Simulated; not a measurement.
Phonons of Ga2O3 (space group Cmcm) at Γ.

Ga₂O₃ (space group Cmcm)

```yaml
crystal:
  lattice:
    - [1.38130, -4.59103, 0.00000]
    - [1.38130, 4.59103, 0.00000]
    - [0.00000, 0.00000, 7.05239]
  atoms:
    - { symbol: Ga, position: [0.24861, 0.75139, 0.25000] }
    - { symbol: Ga, position: [0.75139, 0.24861, 0.75000] }
    - { symbol: Ga, position: [0.00000, 0.00000, 0.50000] }
    - { symbol: Ga, position: [0.00000, 0.00000, 0.00000] }
    - { symbol: O, position: [0.36139, 0.63861, 0.92593] }
    - { symbol: O, position: [0.63861, 0.36139, 0.07407] }
    - { symbol: O, position: [0.63861, 0.36139, 0.42593] }
    - { symbol: O, position: [0.36139, 0.63861, 0.57407] }
    - { symbol: O, position: [0.10454, 0.89546, 0.75000] }
    - { symbol: O, position: [0.89546, 0.10454, 0.25000] }
```

All values below come from LDA (plane waves to 420 eV, PAW, scalar-relativistic). DFPT wavenumbers on a 10×10×4 k mesh, in cm⁻¹; i marks imaginary ones, q is in fractions of the reciprocal vectors of the cell shown, and the three acoustic modes at Γ are left out. The non-analytic (LO-TO) term is not included, so polar modes at Γ have their transverse values. Ga2O3 was relaxed with its symmetry unable to fall. This structure of Ga2O3 comes from the Materials Project and wasn't matched to a measured cell, so whether it has been observed is unchecked; the measured ambient cells at hand have space group No. 12 or 33 or 167.

```csv
q,wavenumbers (cm⁻¹)
Γ,"49i, 45i, 69, 131, 144, 205, 214, 225, 251, 254, 264, 308, 312, 325, 349, 376, 378, 421, 454, 454, 521, 526, 538, 578, 625, 634, 651"
```

The structure is unstable at this level: the lowest mode is 49i cm⁻¹ at Γ.

Highest mode: 651 cm⁻¹ at Γ.
